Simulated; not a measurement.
CoW (Cmcm) was relaxed and computed twice (plane waves, PAW), once with PBE and once with PBEsol.

```json
[
 {"": "cell", "run 1": "a = 2.656 Å, b = 9.539 Å, c = 4.038 Å, α = β = γ = 90.00°", "run 2": "a = 2.683 Å, b = 9.643 Å, c = 4.088 Å, α = β = γ = 90.00°"},
 {"": "ΔH_f (eV/atom)", "run 1": "0.07", "run 2": "0.10"}
]
```

Task: Which run used which functional?

Result: Run 1 is PBEsol, run 2 is PBE.

Typed or built starts, not in the databases checked: CoW, Cmcm (W on 4c, Co on 4c). Began spin-polarised and lost the moments: CoW, Cmcm (W on 4c, Co on 4c) with PBEsol; CoW, Cmcm (W on 4c, Co on 4c) with PBE. All cells were relaxed under the symmetry of their starts (and spin orders); stability against distortions was not tested throughout. Spin–orbit coupling is left out wherever it is not named.

Potentials: the earlier of the program's two PAW sets. The files were generated under PBE; for other functionals the program regenerates the frozen cores, and for LDA and PBEsol the local potential too.

The program is a plane-wave DFT code.

Formation energies count from the lowest solids of the elements computed at the same level, not from gases.
